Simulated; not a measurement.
## RaTe in the zincblende structure

Level of theory: DFT, PBE with spin–orbit coupling, two-component spinors; plane waves to 600 eV with PAW datasets, 6×6×6 k-mesh, Gaussian smearing of 0.05 eV. The datasets are the program's generated set soft_2.

```yaml
crystal:
  lattice:
    - [0.00000, 4.02023, 4.02023]
    - [4.02023, 0.00000, 4.02023]
    - [4.02023, 4.02023, 0.00000]
  atoms:
    - { symbol: Ra, position: [0.00000, 0.00000, 0.00000] }
    - { symbol: Te, position: [0.25000, 0.25000, 0.25000] }
```

This is a trial structure: the heavier alkaline earths' oxides and chalcogenides take the rock-salt structure.

The pressure at this geometry is -0.1 GPa.

Question: Which orbitals make up the states within about 0.6 eV of each band edge?

Answer: Valence edge: Te 5p 96 %. Conduction edge: Ra 7s 79 %, Te 5s 14 %. Shares are among the projected shells; the gap is 1.94 eV.

Density of states (tetrahedra, averaged over 0.3 eV; states/eV per cell of 2 atoms; energy in eV from the Fermi level; projections on Löwdin-orthogonalised atomic orbitals, summed over sites):

```
    E  total  Te 5p  Ra 7s  Ra 6p  Te 5s  Ra 6s
-2.50    0.0    0.0    0.0    0.0    0.0    0.0
-2.20    3.7    3.0    0.5    0.0    0.0    0.0
-1.90    3.0    2.6    0.3    0.1    0.0    0.0
-1.60    4.5    3.9    0.3    0.1    0.0    0.0
-1.30    7.0    6.4    0.1    0.1    0.0    0.0
-1.00    1.9    1.8    0.0    0.0    0.0    0.0
-0.70    0.0    0.0    0.0    0.0    0.0    0.0
-0.40    0.0    0.0    0.0    0.0    0.0    0.0
-0.10    0.0    0.0    0.0    0.0    0.0    0.0
 0.20    0.0    0.0    0.0    0.0    0.0    0.0
 0.50    0.0    0.0    0.0    0.0    0.0    0.0
 0.80    0.0    0.0    0.0    0.0    0.0    0.0
 1.10    0.0    0.0    0.0    0.0    0.0    0.0
 1.40    0.1    0.0    0.1    0.0    0.0    0.0
 1.70    0.2    0.0    0.2    0.0    0.0    0.0
 2.00    2.8    0.1    0.4    0.0    0.0    0.0
 2.30    2.8    0.2    0.6    0.0    0.1    0.0
 2.60    1.1    0.0    0.2    0.0    0.0    0.0
 2.90    6.1    0.2    0.5    0.0    0.0    0.0
 3.20    1.8    0.0    0.1    0.0    0.0    0.0
```

Formal charges Ra²⁺, Te²⁻ balance and leave closed shells on every ion, so a band insulator is expected, and the gap is 1.94 eV.

Crossing the gap moves an electron from the anion's filled p shell to the metal's empty orbitals, as in polar semiconductors.

Kohn–Sham gaps of semilocal functionals lie under measured ones, often by a third or more.

Wall times with 2 atoms in the input: PBE single point, 36 s; PBE single point with spin-orbit coupling, 37 s. They ran on 2 threads of Arm Neoverse V1. Launch command: `dft run input.yaml --threads 2 --pin off --max-ram 3072MiB --backend cpu --events-out ev --progress --plain --runs-dir out`. Each time covers all that its run computed. The hosts were shared, so the times are rough. The program was a development build.
